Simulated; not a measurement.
One crystal and one scan (energy over volume and axial ratio) at two levels, PBE-D3(BJ) (plane waves to 420 eV, PAW, scalar-relativistic) and r2SCAN+rVV10 (plane waves to 500 eV, PAW, scalar-relativistic), each from its own relaxed cell and on its own mesh. The cell shown is that of PBE-D3(BJ).

SnS$_{2}$ (CdI2 type)

```xyz
3
Lattice="3.6695 0.0000 0.0000 -1.8347 3.1778 0.0000 0.0000 0.0000 5.8076" Properties=species:S:1:pos:R:3 pbc="T T T"
Sn     0.0000     0.0000     0.0000
S      0.0000     2.1186     1.4783
S      1.8347     1.0593     4.3293
```

The relaxed cell is deformed in two ways at once: its volume V is scaled, and at that volume it is stretched along z (the c axis of the conventional cell) so that c/a changes. Fractional atomic positions are held.

The energy includes the smearing's −TS. SnS2 was relaxed with its symmetry unable to fall. The PAW data are the program's earlier set. As the atoms are clamped, bonds stretch with the cell, which overstates energies and stresses. Percentages come from the unrounded values. Both scans cover V/V₀ from 0.920 to 1.080 and (c/a)/(c/a)₀ from 0.960 to 1.040.

Results of PBE-D3(BJ):

* **Lattice constant a (Å)**: 3.669
* **Lattice constant c (Å)**: 5.808
* **Relaxed volume (Å³/atom)**: 22.57
* **Band gap of the relaxed cell, no spin-orbit coupling (eV)**: 1.27
* **Modulus against c/a change at fixed volume, (3/4V)·∂²E/∂(ln c/a)² (fit, atoms clamped) (GPa)**: 37

**Question.** What does r2SCAN+rVV10 give for the same quantities?

**Answer.** 
```json
[
 {"quantity": "Lattice constant a (Å)", "r2SCAN+rVV10": "3.661", "PBE-D3(BJ) − r2SCAN+rVV10": "+0.008 (+0.2 %)"},
 {"quantity": "Lattice constant c (Å)", "r2SCAN+rVV10": "5.965", "PBE-D3(BJ) − r2SCAN+rVV10": "-0.157 (-2.6 %)"},
 {"quantity": "Relaxed volume (Å³/atom)", "r2SCAN+rVV10": "23.08", "PBE-D3(BJ) − r2SCAN+rVV10": "-0.51 (-2.2 %)"},
 {"quantity": "Band gap of the relaxed cell, no spin-orbit coupling (eV)", "r2SCAN+rVV10": "1.76", "PBE-D3(BJ) − r2SCAN+rVV10": "-0.49 (-28 %)"},
 {"quantity": "Modulus against c/a change at fixed volume, (3/4V)·∂²E/∂(ln c/a)² (fit, atoms clamped) (GPa)", "r2SCAN+rVV10": "40", "PBE-D3(BJ) − r2SCAN+rVV10": "-3 (-9 %)"}
]
```

PBE-D3(BJ) gives the higher value for: lattice constant a. PBE-D3(BJ) gives the lower value for: lattice constant c; relaxed volume; band gap of the relaxed cell, no spin-orbit coupling; modulus against c/a change at fixed volume.

(A scan under strain: stresses follow from slopes of the energy per volume, elastic moduli from its curvatures.)
